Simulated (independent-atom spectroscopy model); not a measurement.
**Electron backscattering and penetration of Ho₂Co₁₂P₇**

Material: Ho₂Co₁₂P₇, density 8.456 g/cm³ (from a DFT-relaxed cell). Monte Carlo simulation with 6000 electron tracks, free-atom Dirac elastic cross sections and the Joy-Luo stopping power; no straggling, secondaries or channelling.

Input settings:

```yaml
task: "sem"
elements: ["Ho", "Co", "P"]
counts: [2, 12, 7]
density: 8.456   # g/cm^3
beam_energy: [10, 15, 30]   # keV
tilt: 30   # deg
```

Beam tilt 30° from the normal.

```
beam (keV)  backscatter coefficient  mean exit energy / beam energy  depth holding 99 % of tracks (nm)  median deposition depth (nm)  radius holding 90 % of exits (nm)
        10                     0.37                            0.71                                340                           100                                200
        15                     0.37                            0.71                                660                           200                                380
        30                     0.37                            0.72                               2100                           630                               1300
```

Run: 1.5 s of CPU time on 1 thread of Intel(R) Xeon(R) Processor @ 2.60GHz (shared host), peak memory 0.87 GiB.
